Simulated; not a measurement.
**Data sheet: HfC (DFT)**

HfC:
```cif
data_C4Hf4
_chemical_formula_sum 'Hf4 C4'
_space_group_name_H-M_alt 'F-43m'
_space_group_IT_number 216
_space_group_name_Hall 'F -4 2 3'
_cell_length_a 4.99601
_cell_length_b 4.99601
_cell_length_c 4.99601
_cell_angle_alpha 90.000
_cell_angle_beta 90.000
_cell_angle_gamma 90.000
loop_
_atom_site_label
_atom_site_type_symbol
_atom_site_symmetry_multiplicity
_atom_site_Wyckoff_symbol
_atom_site_fract_x
_atom_site_fract_y
_atom_site_fract_z
_atom_site_occupancy
Hf1 Hf 4 a 0.00000 0.00000 0.00000 1
C1 C 4 d 0.75000 0.75000 0.75000 1
```
(The calculation used a cell of 2 atoms; values per cell refer to that cell.)

Space group F-43m (No. 216), zinc blende; conventional cell a = b = c = 4.9960 Å, α = β = γ = 90.00°.

Method: PBEsol in a plane-wave PAW code. Structure relaxed to zero pressure with the same functional. Other levels are named where they apply.

Cell and energy:

- Volume per atom = 15.59 Å³
- Density = 10.15 g/cm³
- Formation energy from the elements (no fitted shifts) = -263 meV/atom

Electronic structure:

- Band gap = 0.19 eV (direct)
- Valence-band maximum = at W
- Conduction-band minimum = at W (6 equivalent valleys)
- Electron effective mass = 0.40, 0.40, 3.1 mₑ (principal values)
- Hole effective mass = 0.70, 0.70, 9.8 mₑ (principal values)
- HSE06 gap on the PBEsol cell = 0.93 eV
- Gap with spin–orbit coupling = 0.08 eV (the band order may be inverted)

Mechanics:

- Bulk modulus (Birch–Murnaghan fit): 163 GPa
- Pressure derivative B′: 3.6
- Elastic constants (relaxed ions, GPa): C11 = 171, C12 = 159, C44 = 55.0
- Mechanical stability: stable (all eigenvalues of C positive)
- Hill bulk and shear moduli: 163 and 24.3 GPa
- Young's modulus: 69.5 GPa
- Poisson's ratio: 0.43
- Debye temperature from the elastic constants: 210 K

Dielectric response:

- Electronic dielectric constant ε∞ (DFPT): 22.4
- Static dielectric constant ε0 (ions relaxed, cell fixed): 30.1
- Born charges (a third of the trace): Hf +4.15, C -4.15 e

Phonons:

- Highest zone-centre frequency (without LO–TO term) = 559 cm⁻¹
- Zone-centre stability = no imaginary mode at Γ
- Dynamical stability on the path = stable (no imaginary branch)
- Zero-point energy = 63.9 meV/atom
- Vibrational entropy at 300 K = 23.5 J/(K·mol of atoms)

The start of the workflow was typed in or built on a structure type; neither database checked (COD, Materials Project) lists it. It is not the phase usual at ambient conditions (space group No. 225). The cell was relaxed with PBEsol under the symmetry of its start. The run is not spin-polarised. The references are the lowest solids computed at this level, not always the standard phases. Spin–orbit coupling is left out wherever it is not named.

Potentials: the earlier of the program's two PAW sets. The files were generated under PBE; for other functionals the program regenerates the frozen cores, and for LDA and PBEsol the local potential too.
